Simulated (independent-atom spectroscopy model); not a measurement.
Model calculation of the specular X-ray reflectivity by Parratt recursion with Névot-Croce roughness and Henke factors; no beam divergence or background; θ is the grazing angle of incidence, not 2θ. Photon energy 10000 eV (λ = 1.2398 Å).

Task: A film of NiO lies on Al₂O₃ (density 3.95 g/cm³, roughness 0.6 nm). What thickness, density and surface roughness give this curve?

(θ (°), log₁₀ R): (0.100, -0.03), (0.150, -0.05), (0.200, -0.08), (0.250, -0.32), (0.300, -0.65), (0.350, -1.10), (0.400, -1.67), (0.450, -2.27), (0.500, -2.44), (0.550, -2.39), (0.600, -2.45), (0.650, -2.65), (0.700, -2.98), (0.750, -3.42), (0.800, -3.74), (0.850, -3.68), (0.900, -3.59), (0.950, -3.64), (1.000, -3.81), (1.050, -4.12), (1.100, -4.56), (1.150, -4.90), (1.200, -4.80), (1.250, -4.67), (1.300, -4.68), (1.350, -4.83), (1.400, -5.13), (1.450, -5.59), (1.500, -6.08), (1.550, -5.97), (1.600, -5.77), (1.650, -5.74), (1.700, -5.86), (1.750, -6.14), (1.800, -6.61), (1.850, -7.31), (1.900, -7.29), (1.950, -6.95), (2.000, -6.87), (2.050, -6.96)

Result: The curve was made with thickness 9.68 nm, density 5.8 g/cm³ and roughness 0.69 nm. In a fit the fringe spacing fixes the thickness, the fringe contrast, and the critical angle where the film's is the higher one, the density, and the decay at high angle the roughness. Three successive clear minima on this grid, from 1.15° to 1.85°, give λ/(2Δsin θ) ≈ 10 nm without a refraction correction.
